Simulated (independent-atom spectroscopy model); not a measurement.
**Photoelectron survey of La₇Rh₃**

Material: La₇Rh₃, density 7.116 g/cm³ (from a DFT-relaxed cell). Peak areas are calculated for a homogeneous solid (computed cross sections, dipole angular factors, TPP-2M paths, tabulated binding energies of the elements, no chemical shifts). The TPP-2M gap parameter is set to 0, which shortens the paths if the solid is an insulator. At this photon energy non-dipole terms are ignored and TPP-2M is extrapolated. Listed are full shells bound by more than 14 eV, with kinetic energy above 150 eV and area above 1 % of the strongest (a doublet is listed only if both partners pass the cuts on binding and kinetic energy, and then whole if its stronger partner passes 1 %); Auger lines and the 2s levels of N, O and F are left out, and shallow levels are bands in real solids.

Input settings:

```yaml
task: "xps"
elements: ["La", "Rh"]
counts: [7, 3]
density: 7.116   # g/cm^3
photon_energy: 5414.7   # eV
source_analyser_angle: 54.7   # deg
valence_electrons: 90
tpp_gap_parameter: 0.0   # eV
```

Conditions: photon energy 5414.7 eV, 54.7° between source and analyser.

```csv
binding energy (eV),assignment,relative intensity
16.8,La 5p3/2,3.8
19.3,La 5p1/2,2.2
34.3,La 5s,2.7
47.3,Rh 4p3/2,3.2
50.5,Rh 4p1/2,1.8
81.4,Rh 4s,2.6
102.5,La 4d5/2,11.7
105.3,La 4d3/2,8.5
196.0,La 4p3/2,24.3
205.8,La 4p1/2,13.6
274.7,La 4s,14.0
307.2,Rh 3d5/2,5.7
311.9,Rh 3d3/2,4.1
496.5,Rh 3p3/2,19.3
521.3,Rh 3p1/2,10.6
628.1,Rh 3s,12.8
836.0,La 3d5/2,58.0
853.0,La 3d3/2,41.7
1128.0,La 3p3/2,100.0
1209.0,La 3p1/2,54.5
1362.0,La 3s,48.0
3004.0,Rh 2p3/2,76.9
3146.0,Rh 2p1/2,40.7
3412.0,Rh 2s,31.5
```

Task: How do the shares of the listed intensity compare with the atomic fractions?

Result: La: 64.7 % of the intensity, 70.0 % of the atoms; Rh: 35.3 % of the intensity, 30.0 % of the atoms. Subshell cross sections and mean free paths differ from peak to peak.
